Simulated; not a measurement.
The relaxed structure here is a generated cell of AlN: the first start was made by placing the elements on the sites of a structure type, and the end was not matched to a known phase here, so it may be hypothetical. Known forms of AlN include space group No. 186, 216.

One stationary structure of AlN. Method: PBEsol (plane waves to 420 eV, PAW, scalar-relativistic).

```
CELL_PARAMETERS angstrom
      2.59417     0.00000     0.00000
      0.00000     2.59417     0.00000
      0.00000     0.00000     2.59417
ATOMIC_POSITIONS crystal
  Al 0.00000 0.00000 0.00000
  N  0.50000 0.50000 0.50000
```

Q: Determine the symmetry and give the standard cell with its independent sites.

A: Space group Pm-3m (No. 221); a = b = c = 2.594 Å, α = β = γ = 90.00°

```json
[
 {"atom": "Al", "site": "1a", "symmetry": "m-3m", "x": "0.0000", "y": "0.0000", "z": "0.0000"},
 {"atom": "N", "site": "1b", "symmetry": "m-3m", "x": "0.5000", "y": "0.5000", "z": "0.5000"}
]
```

This is the CsCl type.

Q: Give the shortest distances between elements (the closest pairs, up to four, under 3.6 Å).

A: Al–N 2.25 Å; Al–Al 2.59 Å; N–N 2.59 Å.

The volume per atom is 8.73 Å³. The density comes out as 3.90 g/cm³, the band gap is no gap (metallic) and the density of states at the Fermi level is about 0.26 states/eV/atom (0.05 eV Fermi–Dirac broadening, 18×18×18 k-mesh).

No spin polarisation in the result.

The run could not lower the symmetry of its start; a shaken copy of this end point relaxes with PBEsol to Cmc2₁ (No. 36), 1.38 eV/atom lower.
